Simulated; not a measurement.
How far is this Al₃SiNi from the hull?

Level of theory: DFT PBE, scalar-relativistic, plane waves, PAW. Settings: cutoff 420 eV, Γ-centred meshes spaced at most about 0.3 Å⁻¹, and about 0.25 Å⁻¹ or finer for metals (2π included), Gaussian smearing. No spin polarisation.

Formation energies are uncorrected and refer to the elements' standard structures at the same level.

All energies are static (0 K, no zero-point motion).

The competitors are the elements and 13 reference phases of this chemical system (from databases or known types, among them Al3Ni, Al3Ni2, Al3Ni5, Al4Ni3, AlNi, AlNi2, AlNi3, AlSiNi6), relaxed at the same level; some compounds that the Crystallography Open Database lists (Si12Ni31) aren't among them, so the margin is a lower bound.

The candidate was reached from: Mn3PtN type (Pm-3m).

Space group Pm-3m (No. 221). a = 4.470 Å, b = 4.470 Å, c = 4.470 Å, α = 90.00°, β = 90.00°, γ = 90.00°
```csv
atom,site,symmetry,x,y,z
Al,3c,4/mm.m,0.0000,0.5000,0.5000
Si,1a,m-3m,0.0000,0.0000,0.0000
Ni,1b,m-3m,0.5000,0.5000,0.5000
```

The lowest competing mixture at this composition:

```json
{"phase": "Si", "space group": "-", "source": "element", "share of atoms": "0.2000", "ΔE_f (eV/atom)": "-0.0007"}
{"phase": "Al3Ni", "space group": "Pnma (No. 62)", "source": "Materials Project", "share of atoms": "0.8000", "ΔE_f (eV/atom)": "-0.406"}
```

The lowest database cell of Si (-0.0007) lies slightly below the reference, hence the non-zero entry.

Question: What are the hull's energy here, the candidate's formation energy and its margin?

Answer: The hull lies at -0.325 eV/atom, the weighted sum of the last column. The candidate has 0.181 eV/atom, which is at least 0.51 eV/atom above it. The candidate matches no cell in the subsets of the Crystallography Open Database and the Materials Project at hand. A phase this far over the hull is unlikely to be made. It has the antiperovskite type.
